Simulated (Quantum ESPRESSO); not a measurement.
```
CELL_PARAMETERS angstrom
     -2.03927     2.03927     6.37291
      2.03927    -2.03927     6.37291
      2.03927     2.03927    -6.37291
ATOMIC_POSITIONS crystal
  Sr 0.64732 0.64732 0.00000
  Sr 0.35268 0.35268 0.00000
  Hf 0.00000 0.00000 0.00000
  O  0.50000 0.00000 0.50000
  O  0.00000 0.50000 0.50000
  O  0.83630 0.83630 0.00000
  O  0.16370 0.16370 0.00000
```
The geometry is a computed Materials Project entry, not a measured one. It is Sr2HfO4 in I4/mmm; whether this form has been observed was not checked. Stability against distortions was not tested. Forces on the atoms reach 0.21 eV/Å at this level. The run has no spin polarisation.

A lattice sum over point charges, one formal value an element (Sr +2, Hf +4, O -2), with no Sternheimer factor, costs far less than a self-consistent run. Taken along the main axis of each site's self-consistent tensor, it gives:

```tsv
site	V along that axis, point charges (a.u.)
Sr (atoms 1, 2)	-0.016
Hf (atom 3)	-0.002
O1 (atoms 4, 5)	0.184
O2 (atoms 6, 7)	0.106
```

Q: How do the values of the PAW reconstruction of the field gradient on a scalar-relativistic PBE ground state (a modified build of Quantum ESPRESSO, JTH datasets) compare?

A: 
```
site  Vzz, PAW (a.u.)  PAW over point charges
----  ---------------  ----------------------
Sr             -0.678                      43
Hf              0.470                       –
O1             -0.192                    -1.0
O2             -0.291                    -2.8
```
Along that axis the sign differs on O1, O2.  Cores are frozen. Against all-electron runs on small test molecules, this scheme's |Vzz| missed by −2 to +6 % on O. Sr, Hf had no test against all-electron runs. Spin–orbit coupling is left out, a limit on Hf.
